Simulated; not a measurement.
The relaxed structure here is a generated cell of BAs: the first start was made by placing the elements on the sites of a structure type, and the end was not matched to a known phase here, so it may be hypothetical. Known forms of BAs include space group No. 216.

The end point of a relaxation of BAs. Calculation: PBEsol (plane waves to 420 eV, PAW, scalar-relativistic).

```
CELL_PARAMETERS angstrom
     -1.61447     1.61447     2.28546
      1.61447    -1.61447     2.28546
      1.61447     1.61447    -2.28546
ATOMIC_POSITIONS crystal
  B  0.50000 0.50000 0.00000
  As 0.00000 0.00000 0.00000
```

Question: Find the space group and the Wyckoff positions (tolerance 0.01 Å).

Answer: Space group Fm-3m (No. 225); a = b = c = 4.568 Å, α = β = γ = 90.00°

```json
[
 {"atom": "B", "site": "4b", "symmetry": "m-3m", "x": "0.5000", "y": "0.5000", "z": "0.5000"},
 {"atom": "As", "site": "4a", "symmetry": "m-3m", "x": "0.0000", "y": "0.0000", "z": "0.0000"}
]
```

This is the rock salt type.

Question: Give the shortest distances between elements (the closest pairs, up to four, under 3.6 Å).

Answer: As–B 2.28 Å; B–B 3.23 Å; As–As 3.23 Å.

The volume per atom is 11.91 Å³ and the band gap is zero (metallic). The density of states at the Fermi level is about 0.40 states/eV/atom (0.05 eV Fermi–Dirac broadening, 20×20×20 k-mesh).

No spin polarisation in the result.

The run could not lower the symmetry of its start; a shaken copy of this end point relaxes with PBEsol to I4mm (No. 107), 0.20 eV/atom lower.
